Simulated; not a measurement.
Question: Each is relaxed and computed with plane-wave PAW PBE. Which is the only metal?
A) CoLi5Nb5O18Ti, P3 (Pearson symbol hP30)
B) TiO2, anatase
C) CaTiO3, R3c (Ca on 6a, Ti on 6a, O on 18b)
D) TiC, P6/mmm (Ti on 3f, C on 1a, C on 2d)

Answer: D, TiC, P6/mmm (Ti on 3f, C on 1a, C on 2d). TiC: metal; TiO2: gap 2.12 eV (indirect); CaTiO3: gap 2.99 eV (indirect); CoLi5Nb5O18Ti: gap 0.56 eV (indirect). Spin orders computed, not proven ground states: CoLi5Nb5O18Ti, P3 (Pearson symbol hP30) ferromagnetic. Constructed cells (a structure type filled with these elements, in neither database checked): TiC, P6/mmm (Ti on 3f, C on 1a, C on 2d). Typed or built starts, not in the databases checked: CaTiO3, R3c (Ca on 6a, Ti on 6a, O on 18b); CoLi5Nb5O18Ti, P3 (Pearson symbol hP30). Not the usual ambient phase: CaTiO3, R3c (the usual one is the orthorhombic perovskite, Pnma); TiC, P6/mmm (Ti on 3f, C on 1a, C on 2d). Began spin-polarised and lost the moments: CaTiO3, R3c (Ca on 6a, Ti on 6a, O on 18b). All cells were relaxed under the symmetry of their starts (and spin orders); stability against distortions was not tested throughout. Rows with no word on spin ran without spin polarisation. No Hubbard U is applied. Spin–orbit coupling is left out wherever it is not named.

Potentials: the later of the program's two PAW sets.
